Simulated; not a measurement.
Input:

Input:
```yaml
crystal:
  lattice:
    - [1.5181809176, 0.8765221614, 4.7896792535]
    - [-1.5181809176, 0.8765221614, 4.7896792535]
    - [0.0, -1.7530443229, 4.7896792535]
  atoms:
    - { symbol: Be, position: [0.0, 0.0, 0.0] }
    - { symbol: Sn, position: [0.5, 0.5, 0.5] }
    - { symbol: N, position: [0.7441234478, 0.7441234478, 0.7441234478] }
    - { symbol: N, position: [0.2558765522, 0.2558765522, 0.2558765522] }
kpoints:
  mp_grid: { grid: [11, 11, 11] }
  band_path:
    path:
      - [[0.0, 0.0, 0.0], [0.5, 0.5, 0.5], [0.8110067802, 0.1889932198, 0.5]]  # Γ-T-H_2
      - [[0.5, -0.1889932198, 0.1889932198], [0.5, 0.0, 0.0], [0.0, 0.0, 0.0], [0.3444966099, -0.3444966099, 0.0]]  # H_0-L-Γ-S_0
      - [[0.6555033901, 0.0, 0.3444966099], [0.5, 0.0, 0.5], [0.0, 0.0, 0.0]]  # S_2-F-Γ
      - [VBM, CBM]
    npoints: 16
hamiltonian:
  xc: r2scan
  dispersion: d4
  pseudopotentials: { paw: { folder: ./paw }, kind: paw }
scf:
  n_extra_bands: 8
  convergence: { dr2_threshold: 0.0000000001 }
  occupations: { method: fixed }
checkpoint: { write: static.run }
output:
  forces: true
  stress: true
  eigenvalues: true
  cutoff_correction: 700 eV
  dos:
    e_range: [-15.0, 12.0]
    de: 0.05
    nscf_kmesh: { grid: [16, 16, 16] }
    projected: { site_lists: { cell: [Be, N, Sn] } }
```

Output (shortened):

```
basis.fft_grid_basis auto: the FFT boxes are laid along the combinations [[1, 0, -1], [0, 1, -1], [0, 0, 1]] of the cell's own vectors, 3.036, 3.036 and 5.100 …
Pseudopotential: Be, paw, valence charge 2
Pseudopotential: Sn, paw, valence charge 14
Pseudopotential: N, paw, valence charge 5
Functional definition: r2SCAN
Crystal: 4 atoms, lattice volume = 38.242 Å³
Basis set: ecut = 500 eV, 989 PW (Γ), FFT grids on a1−a3, a2−a3, a3, exchange–correlation on 96×96×160 points (64 copies of the dense FFT grid, shifted against one another)
Bands: 21, of which v1, the nominal top of the filled ones, is band 13 counted from 1 (12 counted from 0)
Symmetry: 12 space group operations
Space group: R-3m (ITA 166), of the structure as read, at distance tolerance 3.4e-5 Å
k-points: 146 of 1331
SCF iter   1: F=—  HF=-6902.084033 eV  |F-HF|=—  |Δ(HF+E_count)|=         —  Δρ=9.34e-2  dr2=3.55e0  dr2_τ=5.01e-1  ethr=3.10e-3  ⟨swp⟩=5.0  Hψ=13265  notcnv=0  defer=868
preconditioner: auto → none
SCF iter   2: F=—  HF=-6901.718166 eV  |F-HF|=—  |Δ(HF+E_count)|=   3.66e-1  Δρ=4.65e-2  dr2=4.29e-1  dr2_τ=1.48e-1  ethr=3.10e-3  ⟨swp⟩=2.8  Hψ=6179  notcnv=0  defer=757
SCF iter   3: F=—  HF=-6901.721942 eV  |F-HF|=—  |Δ(HF+E_count)|=   3.78e-3  Δρ=1.87e-2  dr2=8.28e-2  dr2_τ=4.81e-3  ethr=1.65e-3  ⟨swp⟩=2.0  Hψ=3924  notcnv=0  defer=872
SCF iter   4: F=—  HF=-6901.745939 eV  |F-HF|=—  |Δ(HF+E_count)|=   2.40e-2  Δρ=6.88e-3  dr2=2.51e-2  dr2_τ=4.46e-4  ethr=3.18e-4  ⟨swp⟩=2.3  Hψ=4809  notcnv=0  defer=875
SCF iter   5: F=—  HF=-6901.742144 eV  |F-HF|=—  |Δ(HF+E_count)|=   3.80e-3  Δρ=1.18e-3  dr2=4.52e-4  dr2_τ=3.16e-5  ethr=9.66e-5  ⟨swp⟩=2.2  Hψ=3690  notcnv=0  defer=875
SCF iter   6: F=—  HF=-6901.742186 eV  |F-HF|=—  |Δ(HF+E_count)|=   4.29e-5  Δρ=2.24e-4  dr2=9.78e-6  dr2_τ=8.70e-7  ethr=1.74e-6  ⟨swp⟩=2.2  Hψ=3956  notcnv=0  defer=876
SCF iter   7: F=—  HF=-6901.742198 eV  |F-HF|=—  |Δ(HF+E_count)|=   1.17e-5  Δρ=3.32e-5  dr2=4.69e-7  dr2_τ=1.41e-8  ethr=3.76e-8  ⟨swp⟩=2.0  Hψ=3836  notcnv=0  defer=467
SCF iter   8: F=—  HF=-6901.742199 eV  |F-HF|=—  |Δ(HF+E_count)|=   7.89e-7  Δρ=7.27e-6  dr2=1.83e-8  dr2_τ=3.53e-10  ethr=1.80e-9  ⟨swp⟩=2.5  Hψ=3836  notcnv=0  defer=385
SCF iter   9: F=-6901.742199 eV  HF=-6901.742199 eV  |F-HF|=9.28e-11  |Δ(HF+E_count)|=   8.73e-9  Δρ=6.05e-7  dr2=5.81e-11  dr2_τ=6.56e-12  ethr=1.00e-12  ⟨swp⟩=9.9  Hψ=21602  notcnv=0
SCF 1 converged in 9 iterations: F = -6901.742199 eV  dr2 = 5.81e-11
NSCF: frozen V_eff on 32 k-points
NSCF: frozen V_eff on 32 k-points
NSCF: frozen V_eff on 32 k-points
NSCF: frozen V_eff on 32 k-points
NSCF: frozen V_eff on 32 k-points
NSCF: frozen V_eff on 9 k-points
NSCF: frozen V_eff on 22 k-points
NSCF: frozen V_eff on 27 k-points
NSCF: frozen V_eff on 20 k-points
NSCF: frozen V_eff on 15 k-points
NSCF: frozen V_eff on 32 k-points
NSCF: frozen V_eff on 1 k-points
NSCF: frozen V_eff on 22 k-points
NSCF: frozen V_eff on 10 k-points
NSCF: frozen V_eff on 11 k-points
NSCF: frozen V_eff on 7 k-points
NSCF: frozen V_eff on 4 k-points
NSCF: frozen V_eff on 4 k-points
NSCF: frozen V_eff on 132 k-points
NSCF: frozen V_eff on 417 k-points
SCF converged after 9 iterations
Free energy (F): -6901.742199 eV
Harris-Foulkes:  -6901.742199 eV  (|F-HF|=9.28e-11)
Internal energy: -6901.742199 eV  (E = F + TS)
E sigma→0 (E₀):  -6901.742199 eV
Estimated correction to a cutoff of 700 eV: -0.004475 eV
Fermi energy:    12.605879 eV
--- Per-component energies (eV) ---
  E_band       = 7.411260
  E_kinetic    = 448.468123
  E_local      = -1282.935560  (includes V_loc(G=0)·N_el)
  E_nonlocal   = 217.582193
  E_hartree    = 632.053924
  E_xc         = -252.758532
  E_vxc        = -273.931139  (∫ρ·V_xc dr)
  E_paw        = -4718.002850  (= ΣΔE_a)
  E_vpaw       = -381.509852  (= ΣTr[D̂ρ^β])
  E_aug_tail   = 0.000041  (compensation charges beyond the density's cutoff)
  E_vtau       = 15.629626  (kinetic-family band-sum trace: ∫τ·v_τ [+ j·A + Jᵃ·Aᵃ] dr)
  E_ewald      = -1946.357494
  E_disp       = -0.456210  (pairwise vdW)
  E_core_change = 0.664164  (= ΣΔE_core)
  E_smearing   =  0.000000  (= −TS)
  E_closure    =  0.000000  (closes the sum)
  Σ components = -6901.742199   (vs F -6901.742199, Δ=0.00e0)
  [band-id]    e_kinetic+e_local+e_nonlocal+2·e_hartree+e_vxc+e_vpaw+e_augmentation_tail+e_vtau = 7.411282   (vs E_band 7.411260, Δ=2.26e-5)
--- Forces (eV/Å), atoms counted from 1 ---
  atom   1  Be     0.00000000     0.00000000     0.00000000
  atom   2  Sn     0.00000000     0.00000000     0.00000000
  atom   3  N      0.00000000     0.00000000    -0.00022671
  atom   4  N      0.00000000     0.00000000     0.00022671
  max |Σ_I F_I| component: 0.0 eV/Å
--- Stress (GPa, compression-positive) ---
        0.000585       0.000000       0.000000
        0.000000       0.000585       0.000000
        0.000000       0.000000       0.002746
  P = ⅓ Tr σ = 0.0013 GPa (0.013 kbar)
--- Band table (eV; the first three rows and the last of 146) ---
  k-point 0: bands = ["-9.2440", "-9.2440", "-9.2027", "-8.9338", "-8.9338", "-5.4967", "-2.3347", "4.8179", "11.8040", "11.8040", "12.0842", "12.0842", "12.3021", "15.4757", "16.9276", "21.0691", "21.0691", "24.3194", "27.4334", "27.6036", "27.6036"]
  k-point 1: bands = ["-9.2694", "-9.2131", "-9.1773", "-8.9725", "-8.9398", "-5.3541", "-2.1901", "4.9483", "11.0671", "11.2885", "11.6992", "11.9059", "12.2656", "16.0869", "17.6084", "20.7409", "21.4151", "24.5602", "25.5154", "26.2086", "26.4206"]
  k-point 2: bands = ["-9.3532", "-9.1307", "-9.1131", "-9.0537", "-8.9543", "-4.9238", "-1.8102", "5.3334", "9.3772", "9.9448", "11.3601", "11.5383", "12.1005", "17.0942", "18.5257", "20.5996", "22.2841", "23.8256", "24.0912", "24.6946", "25.4604"]
  k-point 145: bands = ["-9.2699", "-9.2130", "-9.1741", "-8.9738", "-8.9390", "-4.6964", "-3.4262", "7.6622", "8.6790", "10.9474", "11.2486", "11.8819", "12.3400", "17.5345", "18.6085", "21.7846", "22.6093", "22.8433", "23.1655", "24.2430", "24.4453"]
```

Cost: about 40 core-seconds (a rough figure) on shared cores.

The start of the workflow was typed in or built on a structure type; neither database checked (COD, Materials Project) lists it. Whether it is the stable phase at ambient conditions was not checked. The cell was relaxed with r²SCAN+D4 under the symmetry of its start; its stability against distortions is not shown here. Scalar-relativistic: spin–orbit coupling is off unless named, which matters more the heavier the elements.

Potentials: the earlier of the program's two PAW sets. The files were generated under PBE; for other functionals the program regenerates the frozen cores, and for LDA and PBEsol the local potential too.

The program is a plane-wave DFT code.
